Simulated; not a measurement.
O:
```
CELL_PARAMETERS angstrom
     -2.30995     2.30995     4.77154
      2.30995    -2.30995     4.77154
      2.30995     2.30995    -4.77154
ATOMIC_POSITIONS crystal
  O  0.50000 0.62980 0.12980
  O  0.37980 0.75000 0.62980
  O  0.50000 0.37020 0.87020
  O  0.12020 0.75000 0.37020
  O  0.00000 0.12980 0.12980
  O  0.87980 0.25000 0.62980
  O  0.00000 0.87020 0.87020
  O  0.62020 0.25000 0.37020
```
The run started spin-polarised and ended antiferromagnetic; this cell is the four-atom tetragonal cell doubled for the order q = (1 1 1)/2.

Relaxed with LDA. Special points in fractions of this cell's reciprocal vectors: Γ (0.000, 0.000, 0.000); X (0.000, 0.000, 0.500); P (0.250, 0.250, 0.250); N (0.000, 0.500, 0.000); M (0.500, 0.500, -0.500); S (0.309, 0.691, -0.309); S0 (-0.309, 0.309, 0.309); R (-0.117, 0.117, 0.500); G (0.500, 0.500, -0.117).

Q: List the band energies nearest the valence-band maximum at these points for DFT-LDA with PAW potentials.

A: In eV from the valence-band maximum; about four levels below and three above (degenerate sets whole), none deeper than 8.9 eV; points with the same levels are listed once.

```csv
k,below,above
Γ ↑,-1.17 -0.44 -0.32 -0.32,1.68 1.68 2.20
X ↑,-0.46 -0.46 -0.09 -0.09,1.37 1.37 1.76 1.76
P ↑,-0.45 -0.45 -0.10 -0.10,1.36 1.36 1.77 1.77
N ↑,-0.36 -0.35 -0.22 -0.01,1.46 1.53 1.58
M ↑,-0.81 -0.81 -0.41 -0.41,1.63 1.63 2.25 2.25
S ↑,-0.40 -0.35 -0.29 -0.13,1.52 1.53 1.68
R ↑,-0.45 -0.45 -0.10 -0.10,1.40 1.40 1.75 1.75
```

Space group P4_2/mnm. The workflow started from a Materials Project entry (that database holds measured and hypothetical structures alike); the Crystallography Open Database copy checked does not list it. It is not the usual solid phase (space group No. 12). Symmetry was held in the LDA relaxation, as lowered by the spin order; its stability against distortions is not shown here. The final state is antiferromagnetic, chosen from 5 collinear starts compared on coarse meshes (ties went to the first, and starts can fall back to one state), not a proven ground state. The substance is a gas or liquid at ambient conditions. No Hubbard U is applied. A crystal of weakly bound molecules computed without a dispersion correction: the cell and the soft elastic constants depend strongly on that. Point labels and valley counts follow the cell and symmetry of the run, lower than the named group.

Potentials: the later of the program's two PAW sets.
